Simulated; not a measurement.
TiRu₃: what symmetry allows forces and stress to be

```
Ti Ru
1.0
     3.86441    0.23158   -0.23158
     0.23158    3.86441    0.23158
    -0.23158    0.23158    3.86441
Ti Ru
1 3
Direct
  0.00753 0.99247 0.00753
  0.50326 0.51531 0.00452
  0.48469 0.99548 0.50326
  0.00452 0.49674 0.48469
```

Level of theory: DFT PBEsol, scalar-relativistic, plane waves, PAW.

Cutoff 420 eV; k points 9×9×9 on the computed 4-atom cell (Γ-centred); Gaussian smearing, width 0.10 eV; no spin polarisation.

This distorted cell has space group R3, with 3 operations.

**Question.** Without a calculation: in which directions can each atom feel a force?

**Answer.** A force must be left unchanged by every operation that keeps its atom in place, so it lies in the space that those operations leave fixed. Atoms that the group maps onto each other feel forces of one size.
| atom | site symmetry | operations at the site | equivalent to atom | allowed force (Cartesian) |
| --- | --- | --- | --- | --- |
| Ti1 | 3. | 3 | 1 | along (0.58, -0.58, 0.58) |
| Ru2 | 1 | 1 | 2 | any direction |
| Ru3 | 1 | 1 | 2 | any direction |
| Ru4 | 1 | 1 | 2 | any direction |

That leaves 4 independent force components of 12, tied by 1 condition that the forces sum to zero, so 3 remain. A relaxation in this cell that keeps the symmetry moves the atoms in these directions alone.

**Question.** And the stress tensor?

**Answer.** It must be invariant under the point group, which leaves 2 independent components: xx = yy, xx = zz, yy = zz, yz = xy. Further linear relations between components hold in this frame.

**Question.** Do the computed values obey this?

**Answer.** Yes. Forces (eV/Å):
```
Ti1 -0.430  0.430 -0.430
Ru2 -0.025 -0.397  0.058
Ru3  0.397 -0.058 -0.025
Ru4  0.058  0.025  0.397
```

Stress (GPa, compression positive, xx yy zz yz xz xy): -0.28 -0.28 -0.28 -12.04 12.04 -12.04. The program imposes the same operations on density, forces and stress, so this confirms the analysis and is no independent test of the calculation.

Spin polarisation was left out, and a magnetic state may lie lower.

Timing: the PBEsol single point behind this (4 atoms in its input) took 16 s of wall time on one thread (processor not recorded). The program was a development build.
